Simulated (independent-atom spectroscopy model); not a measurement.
## NdSbTe: calculated X-ray and electron spectroscopy data

Density 7.222 g/cm³ (from a DFT-relaxed cell); formula mass 394 g/mol; mass fractions Nd 36.7 %, Sb 30.9 %, Te 32.4 %.

**Electron mean free paths.** Computed with TPP-2M (inelastic) and free-atom Dirac partial waves (elastic, transport); the effective attenuation length for overlayers is L = λ(1 − 0.738 ω) with albedo ω = λ/(λ + λ_tr). The TPP-2M gap parameter is set to 0, which shortens the paths if the solid is an insulator. Both formulas are extrapolated above 2 keV.

TPP-2M valence count per formula unit: 20; free-electron plasmon energy 17.4 eV.

```csv
energy (eV),inelastic λ (nm),elastic (nm),transport (nm),albedo,attenuation length (nm)
143,0.592,0.463,1.44,0.291,0.465
300,0.881,0.565,1.87,0.321,0.672
1250,2.41,1.10,6.45,0.272,1.93
1400,2.64,1.17,7.35,0.264,2.12
2000,3.49,1.40,11.4,0.235,2.88
3000,4.83,1.75,19.3,0.200,4.11
5000,7.33,2.34,39.3,0.157,6.48
10000,13.1,3.56,109,0.107,12.1
```

**X-ray optical constants.** With n = 1 − δ + iβ, δ and β are computed by summing Henke factors over the formula unit; they are rough near edges. The attenuation length counts photoabsorption alone, and no critical angle is given where β exceeds 0.3 δ.

```
hν (eV)          δ          β  attenuation length (μm)  critical angle (°)
  91.84  3.845e-02  5.550e-02                   0.0194                   –
  183.3  1.546e-02  3.914e-03                    0.138                10.1
   1090  7.116e-04  4.831e-04                    0.187                   –
 1486.7  4.594e-04  2.040e-04                    0.325                   –
   1740  3.580e-04  1.251e-04                    0.453                   –
   2500  1.802e-04  3.633e-05                     1.09                1.09
 5414.7  3.859e-05  7.302e-06                     2.50               0.503
 6403.8  2.781e-05  5.292e-06                     2.91               0.427
  13200  7.122e-06  4.549e-07                     16.4               0.216
  24000  2.118e-06  4.805e-08                     85.6               0.118
```

The total electron density is 1.80 per Å³.

**X-ray fluorescence.** Calculated with the Sherman equation for a thick sample under monochromatic light: primary fluorescence only, ideal detector. Only a fixed set of main lines is modelled (Kα, Kβ; from Sc Lℓ, Lη, Lα, Lβ1-4,6,15, Lγ1-3; from Gd Mα and Mβ, which are rough), and Siegbahn partners within 80 eV are merged at their weighted mean. Lines under 1 keV or 0.3 % are left out.

Conditions: 17.479 keV photons, incidence 60°, take-off 40° from the surface.

```
energy (keV)  assignment  relative intensity  depth (μm)
       3.188       Sb Lℓ                 1.1         1.2
       3.335       Te Lℓ                 1.2         1.3
       3.437       Sb Lη                0.51         1.4
       3.604    Sb Lα1,2                38.1         1.6
       3.606       Te Lη                0.63         1.6
       3.768    Te Lα1,2                42.3         1.8
       3.844      Sb Lβ1                23.1         1.9
       3.915    Sb Lβ3,4                17.5         2.0
       3.980      Sb Lβ6                0.37         2.0
       4.029      Te Lβ1                28.6         2.1
       4.101   Sb Lβ2,15                 6.5         2.2
       4.101    Te Lβ3,4                20.9         2.2
       4.302   Te Lβ2,15                 5.3         1.7
       4.349      Sb Lγ1                 2.0         1.3
       4.572      Te Lγ1                 2.4         1.3
       4.600    Sb Lγ2,3                 2.3         1.3
       4.633       Nd Lℓ                 3.4         1.2
       4.829    Te Lγ2,3                 2.4         1.2
       5.146       Nd Lη                 1.5         1.3
       5.228    Nd Lα1,2               100.0         1.4
       5.722      Nd Lβ1                73.0         1.7
       5.723      Nd Lβ4                14.3         1.7
       5.829      Nd Lβ3                22.3         1.8
       5.893      Nd Lβ6                 1.2         1.9
       6.090   Nd Lβ2,15                23.7         2.0
       6.604      Nd Lγ1                13.7         1.9
       6.894    Nd Lγ2,3                 9.3         1.9
```

The depth is the 1/e sampling depth of each line in this geometry.

**Photoelectron survey.** Simulated survey. Each area is atoms × Dirac-Hartree-Slater cross section × dipole angular factor (unpolarised light) × TPP-2M mean free path, with flat transmission and tabulated elemental binding energies, so there are no chemical shifts. The TPP-2M gap parameter is set to 0, which shortens the paths if the solid is an insulator. Listed are full shells bound by more than 14 eV, with kinetic energy above 150 eV and area above 1 % of the strongest (a doublet is listed only if both partners pass the cuts on binding and kinetic energy, and then whole if its stronger partner passes 1 %); Auger lines and the 2s levels of N, O and F are left out, and shallow levels are bands in real solids.

Conditions: photon energy 1253.6 eV, 90° between source and analyser.

Peaks as binding energy (eV) (assignment, relative intensity): 21.1 (Nd 5p, 5.8), 32.1 (Sb 4d5/2, 16.2), 33.3 (Sb 4d3/2, 11.2), 37.5 (Nd 5s, 2.1), 40.4 (Te 4d5/2, 18.4), 41.9 (Te 4d3/2, 12.8), 95.6 (Sb 4p, 22.7), 103.3 (Te 4p, 24.2), 120.5 (Nd 4d, 63.3), 153.2 (Sb 4s, 6.7), 169.4 (Te 4s, 7.0), 224.6 (Nd 4p3/2, 23.2), 243.3 (Nd 4p1/2, 10.6), 319.2 (Nd 4s, 9.2), 528.2 (Sb 3d5/2, 95.8), 537.5 (Sb 3d3/2, 65.2), 573.0 (Te 3d5/2, 100.0), 583.4 (Te 3d3/2, 67.9), 766.4 (Sb 3p3/2, 38.5), 812.7 (Sb 3p1/2, 16.9), 820.8 (Te 3p3/2, 36.6), 870.8 (Te 3p1/2, 15.6), 940.0 (Sb 3s, 10.7), 980.4 (Nd 3d5/2, 95.4), 1003.3 (Nd 3d3/2, 61.0), 1006.0 (Te 3s, 9.5).
